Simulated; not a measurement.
The relaxed structure here is a generated cell of AlFe: the first start was made by placing the elements on the sites of a structure type, and the end was not matched to a known phase here, so it may be hypothetical. Known forms of AlFe include space group No. 221.

One stationary structure of AlFe. All values below come from PBEsol (plane waves to 420 eV, PAW, scalar-relativistic).

```cif
data_Al2Fe2
_chemical_formula_sum 'Al2 Fe2'
_space_group_name_H-M_alt 'P 1'
_space_group_IT_number 1
_cell_length_a 2.95588
_cell_length_b 2.95588
_cell_length_c 5.67529
_cell_angle_alpha 90.000
_cell_angle_beta 90.000
_cell_angle_gamma 90.000
loop_
_space_group_symop_operation_xyz
  'x, y, z'
loop_
_atom_site_label
_atom_site_type_symbol
_atom_site_fract_x
_atom_site_fract_y
_atom_site_fract_z
_atom_site_occupancy
Al1 Al 0.50000 0.00000 0.65631 1
Al2 Al 0.00000 0.50000 0.34369 1
Fe1 Fe 0.50000 0.00000 0.11613 1
Fe2 Fe 0.00000 0.50000 0.88387 1
```

Task: Find the space group and the Wyckoff positions (tolerance 0.01 Å).

Result: Space group P4/nmm, origin choice 1 (No. 129); a = b = 2.9559 Å, c = 5.6753 Å, α = β = γ = 90.00°

```
atom  site  symmetry       x       y       z
----  ----  --------  ------  ------  ------
Al      2c       4mm  0.0000  0.5000  0.3437
Fe      2c       4mm  0.5000  0.0000  0.1161
```

This is the AFLOW prototype AB_tP4_129_c_c (B11, as in TiCu).

Task: Give the shortest distances between elements (the closest pairs, up to four, under 3.6 Å).

Result: Al–Fe 2.46 Å; Fe–Fe 2.47 Å; Al–Al 2.74 Å.

The volume per atom is 12.40 Å³ and the band gap comes out as no gap (metallic). The density of states at the Fermi level is about 0.53 states/eV/atom (0.05 eV Fermi–Dirac broadening, 16×16×8 k-mesh). The magnetic moment is net 0.84 μB/atom, ferromagnetic.

Spin state reached: ferromagnetic (net 0.84 μB/atom), from parallel starting moments; other spin orders were not run from this start.

The run could not lose the symmetry of its start; a randomly shaken copy of 8 atoms returns to this structure.
